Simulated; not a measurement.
A distorted cell of NbC (rock salt):

```
CELL_PARAMETERS angstrom
      0.00000     2.24093     2.24093
      2.24093     0.00000     2.24093
      2.24093     2.24093     0.00000
ATOMIC_POSITIONS crystal
  C  0.00000 0.00000 0.01388
  Nb 0.50000 0.50000 0.50000
```

Calculation: r2SCAN (plane waves to 500 eV, PAW, scalar-relativistic). k mesh 14×14×14 (Γ-centred), Fermi-Dirac smearing 0.05 eV. Energies are smeared free energies. Compression counts positive. With partly filled bands, energies and forces of such displacements shift with the k mesh and the smearing. NbC is run without spin polarisation. NbC was relaxed with its symmetry unable to fall.

What forces act on the atoms (eV/Å, Cartesian)?


| atom | Fx | Fy | Fz |
|---|---|---|---|
| C1 | -0.311 | -0.311 | 0.000 |
| Nb2 | 0.311 | 0.311 | 0.000 |

In it atom 1 sits (0.031, 0.031, 0.000) Å away from its relaxed site. What is its energy relative to the relaxed cell?

10 meV/cell.

(For displaced atoms, the force is minus the slope of the energy, and its curvature is a force constant, which sets phonon frequencies.)
